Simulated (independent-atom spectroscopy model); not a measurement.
**X-ray reflectivity of Ti / ZnSe / Si**

Simulated: specular X-ray reflectivity by Parratt recursion with Névot-Croce roughness and Henke factors; no beam divergence or background; θ is the grazing angle of incidence, not 2θ. Photon energy 8047.8 eV; layers from the top.

```
layer  density (g/cm³)  thickness (nm)  roughness of its top (nm)
   Ti             4.46            3.05                       0.61
 ZnSe             5.01            18.7                       0.33
   Si             2.33       substrate                       0.42
```

(θ (°), log₁₀ R): (0.100, -0.02), (0.150, -0.03), (0.200, -0.05), (0.250, -0.09), (0.300, -0.24), (0.350, -1.38), (0.400, -1.30), (0.450, -1.56), (0.500, -2.69), (0.550, -2.12), (0.600, -2.14), (0.650, -2.86), (0.700, -3.05), (0.750, -2.63), (0.800, -2.85), (0.850, -3.73), (0.900, -3.35), (0.950, -3.09), (1.000, -3.39), (1.050, -4.29), (1.100, -3.71), (1.150, -3.51), (1.200, -3.85), (1.250, -4.80), (1.300, -4.12), (1.350, -3.93), (1.400, -4.27), (1.450, -5.43), (1.500, -4.57), (1.550, -4.35), (1.600, -4.71), (1.650, -6.35), (1.700, -5.03), (1.750, -4.79), (1.800, -5.16), (1.850, -8.01), (1.900, -5.41), (1.950, -5.20), (2.000, -5.61), (2.050, -7.24), (2.100, -5.70), (2.150, -5.54), (2.200, -5.99), (2.250, -7.31), (2.300, -5.97), (2.350, -5.82), (2.400, -6.26), (2.450, -7.82), (2.500, -6.30), (2.550, -6.11)

The reflectivity stays below one half from 0.35° on. Away from its ends the grid shows 12 minima deeper than 0.02 in log₁₀ R, and log₁₀ R is -6.1 at 2.55°.
